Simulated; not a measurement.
CdF2 (fluorite), relaxed and computed with several functionals (plane waves, PAW).

```json
[
 {"functional": "PBE", "a (Å)": "5.482", "gap (eV)": "2.91", "B₀ by P(V) fit (GPa)": "93.3"},
 {"functional": "LDA", "a (Å)": "5.298", "gap (eV)": "2.99", "B₀ by P(V) fit (GPa)": "127"},
 {"functional": "r²SCAN", "a (Å)": "5.392", "gap (eV)": "3.78", "B₀ by P(V) fit (GPa)": "113"},
 {"functional": "HSE06", "a (Å)": "5.418", "gap (eV)": "5.14", "B₀ by P(V) fit (GPa)": "104"}
]
```

All cells were relaxed under the symmetry of their starts (and spin orders); stability against distortions was not tested throughout. Spin–orbit coupling is left out wherever it is not named.

Potentials: the earlier of the program's two PAW sets. The files were generated under PBE; for other functionals the program regenerates the frozen cores, and for LDA and PBEsol the local potential too.

The program is a plane-wave DFT code.
